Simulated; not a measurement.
The end point of a relaxation of Ti. Space group P6₃/mmc (No. 194), hcp (Mg type). All values below come from PBEsol (plane waves to 420 eV, PAW, scalar-relativistic).

```cif
data_Ti2
_chemical_formula_sum 'Ti2'
_space_group_name_H-M_alt 'P63/mmc'
_space_group_IT_number 194
_space_group_name_Hall '-P 6c 2c'
_cell_length_a 2.90053
_cell_length_b 2.90053
_cell_length_c 4.59047
_cell_angle_alpha 90.000
_cell_angle_beta 90.000
_cell_angle_gamma 120.000
loop_
_atom_site_label
_atom_site_type_symbol
_atom_site_symmetry_multiplicity
_atom_site_Wyckoff_symbol
_atom_site_fract_x
_atom_site_fract_y
_atom_site_fract_z
_atom_site_occupancy
Ti1 Ti 2 d 0.66667 0.33333 0.25000 1
```

- Volume per atom = 16.72 Å³
- Band gap = no gap (metallic)
- Density of states at the Fermi level = about 0.94 states/eV/atom (0.05 eV Fermi–Dirac broadening, 18×18×10 k-mesh)
- Shortest distances = Ti–Ti 2.84 Å
- k-mesh = 18×18×10

No spin polarisation in the result.

The run could not lose the symmetry of its start.

It was reached from a disturbed copy of a P6/mmm (No. 191) cell (AFLOW prototype A_hP1_191_a (A_f, as in Sn)), against which it lies -0.35 eV/atom.
